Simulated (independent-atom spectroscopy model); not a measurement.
X-ray reflectivity of MgO / WO₃ / AlAs / Si

Simulated: specular X-ray reflectivity by Parratt recursion with Névot-Croce roughness and Henke factors; no beam divergence or background; θ is the grazing angle of incidence, not 2θ. Photon energy 10000 eV; layers from the top.

```
layer  density (g/cm³)  thickness (nm)  roughness of its top (nm)
  MgO             3.52            40.6                       0.31
  WO₃             6.46            2.09                       0.44
 AlAs             3.52            9.59                       0.64
   Si             2.33       substrate                       0.29
```

(θ (°), log₁₀ R): (0.070, 0.00), (0.090, 0.00), (0.110, 0.00), (0.130, 0.00), (0.150, -0.01), (0.170, -0.01), (0.190, -0.01), (0.210, -0.02), (0.230, -1.12), (0.250, -0.64), (0.270, -1.51), (0.290, -1.13), (0.310, -1.51), (0.330, -2.05), (0.350, -1.61), (0.370, -1.63), (0.390, -2.69), (0.410, -2.04), (0.430, -1.75), (0.450, -2.30), (0.470, -2.97), (0.490, -2.06), (0.510, -2.18), (0.530, -3.26), (0.550, -2.83), (0.570, -2.43), (0.590, -2.62), (0.610, -3.36), (0.630, -3.30), (0.650, -2.74), (0.670, -2.73), (0.690, -3.38), (0.710, -3.67), (0.730, -2.83), (0.750, -2.85), (0.770, -3.68), (0.790, -3.65), (0.810, -3.00), (0.830, -3.12), (0.850, -4.06), (0.870, -3.87), (0.890, -3.34), (0.910, -3.42), (0.930, -3.93), (0.950, -4.38), (0.970, -3.73), (0.990, -3.52), (1.010, -3.78), (1.030, -5.06), (1.050, -3.90)

The reflectivity stays below one half from 0.23° on. Away from its ends the grid shows 12 minima deeper than 0.02 in log₁₀ R, and log₁₀ R is -3.9 at 1.05°. Above the critical angle this step would barely resolve the fastest fringes.
